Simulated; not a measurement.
# CdTeSe4: balancing the decomposition

These are results of DFT PBE, scalar-relativistic, plane waves, PAW, not measurements. All cells share a 420 eV cutoff and Γ-centred k meshes spaced at most about 0.3 Å⁻¹ (about 0.25 or finer for metals, 2π included). No spin polarisation.

The zero of energy is the elements' standard structures at the same level; no fitted shifts are applied.

Temperature and zero-point effects are left out. No dispersion correction is applied, so the spacing and binding between layers, chains or molecules are poorly described (TeSe2 C2). These runs have no spin–orbit coupling, which can matter for Te. The reference forms of Se and Te are held partly by dispersion forces, which this level lacks.

A trial structure of CdTeSe4 (reached from: MnFeSi4 type (P4/mmm); relaxed: space group P4/mmm (No. 123), a = 3.828 Å, c = 10.957 Å) has a formation energy of 0.134 eV/atom. It holds Se–Se pairs (shortest 2.45 Å). At its composition the lowest mixture among the elements and 8 reference phases computed alike (others may be missing) consists of these:

```json
{"phase": "Se (solid)", "source": "element", "ΔE_f (eV/atom)": "0.000"}
{"phase": "CdSe (F-43m)", "source": "Materials Project", "ΔE_f (eV/atom)": "-0.633"}
{"phase": "TeSe2 (C2)", "source": "Materials Project", "ΔE_f (eV/atom)": "-0.010"}
```

Q: Write the balanced decomposition and find its energy per atom, per formula unit and per mole of formula units.

A: Balancing Cd, Te and Se gives CdTeSe4 → Se + CdSe + TeSe2. The left side holds 6 atoms, and the products take 1/6 (Se), 2/6 (CdSe) and 3/6 (TeSe2) of them. The mixture therefore lies at 1/6 × (0.000) + 2/6 × (-0.633) + 3/6 × (-0.010) = -0.216 eV/atom. The reaction energy is -0.216 − (0.134) = -0.350 eV/atom. Times 6 atoms that is -2.100 eV per CdTeSe4, and times 96.485 it is -203 kJ per mole of CdTeSe4. Decomposition is downhill, so the trial structure is unstable against this mixture.
